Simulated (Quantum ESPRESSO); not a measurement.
**How field gradients follow strain in CsGeBr3 (Pm-3m)**

```
CsBr3Ge
1.0
    5.53333     0.00000     0.00000
    0.00000     5.53333     0.00000
    0.00000     0.00000     5.53333
Cs Ge Br
1 1 3
Cartesian
  0.00000   0.00000   0.00000
  2.76667   2.76667   2.76667
  2.76667   2.76667   0.00000
  0.00000   2.76667   2.76667
  2.76667   0.00000   2.76667
```
The cell was made here from a computed Materials Project entry: atoms relaxed in the unchanged cell (PBE without dispersion, pw.x of a modified build of Quantum ESPRESSO, symmetry kept). The parent is CsGeBr3 in Pm-3m; whether this form has been observed was not checked. Stability against distortions was not tested.

The last row's change in full: strained by +2 % along the cube axis and by -1 % across it, atoms relaxed (PBE, pw.x of Quantum ESPRESSO); the other rows go along the same path.

Method: field gradients by a PBE PAW density (pw.x of Quantum ESPRESSO, JTH datasets) with the all-electron reconstruction of Petrilli and co-workers, 20 Ha, k-mesh 4×4×4 through Γ. Values are those of the named site's first atom. Cores are frozen. Against all-electron runs on small test molecules, this scheme's |Vzz| missed by −5 % on Br. Cs, Ge had no test against all-electron runs. Spin–orbit coupling is left out, a limit on Cs. The structure is static (0 K, no zero-point motion).

Unchanged cell: Vzz Cs (a.u.) = 0.000, Vzz Ge (a.u.) = 0.000, Vzz Br1 (a.u.) = 2.815, Vzz Br2 (a.u.) = 2.815.

How do these values move along the path (axial strain (%): -2, +2)?


```
axial strain (%)  Vzz Cs (a.u.)  Vzz Ge (a.u.)  Vzz Br1 (a.u.)  Vzz Br2 (a.u.)
----------------  -------------  -------------  --------------  --------------
-2                       -0.022         -0.190           2.787           2.813
0                         0.000          0.000           2.815           2.815
+2                        0.032          0.184           2.806           2.804
```

As single numbers, gradients under 0.02 a.u. lie near what cutoff and mesh leave (some 0.003 a.u. in our sweeps); these rows share cutoff and mesh counts, so their differences are steadier.
